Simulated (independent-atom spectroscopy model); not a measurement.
# X-ray reflectivity of SnO₂ / SiC

Simulated: specular X-ray reflectivity by Parratt recursion with Névot-Croce roughness and Henke factors; no beam divergence or background; θ is the grazing angle of incidence, not 2θ. Photon energy 17479.3 eV; layers from the top.

```csv
layer,density (g/cm³),thickness (nm),roughness of its top (nm)
SnO₂,6.06,49.6,0.12
SiC,3.21,substrate,0.68
```

(θ (°), log₁₀ R): (0.060, -0.01), (0.070, -0.01), (0.080, -0.01), (0.090, -0.01), (0.100, -0.02), (0.110, -0.02), (0.120, -0.02), (0.130, -0.03), (0.140, -0.04), (0.150, -0.09), (0.160, -0.63), (0.170, -0.83), (0.180, -0.89), (0.190, -1.11), (0.200, -1.50), (0.210, -1.20), (0.220, -1.71), (0.230, -1.75), (0.240, -1.53), (0.250, -1.94), (0.260, -2.14), (0.270, -1.81), (0.280, -2.02), (0.290, -2.51), (0.300, -2.15), (0.310, -2.10), (0.320, -2.52), (0.330, -2.61), (0.340, -2.30), (0.350, -2.43), (0.360, -2.88), (0.370, -2.68), (0.380, -2.50), (0.390, -2.73), (0.400, -3.09), (0.410, -2.79), (0.420, -2.71), (0.430, -3.00), (0.440, -3.22), (0.450, -2.93), (0.460, -2.90), (0.470, -3.21), (0.480, -3.33), (0.490, -3.07), (0.500, -3.09), (0.510, -3.39), (0.520, -3.43), (0.530, -3.21), (0.540, -3.25), (0.550, -3.54)

The reflectivity stays below one half from 0.16° on. Away from its ends the grid shows 10 minima deeper than 0.02 in log₁₀ R, and log₁₀ R is -3.5 at 0.55°.
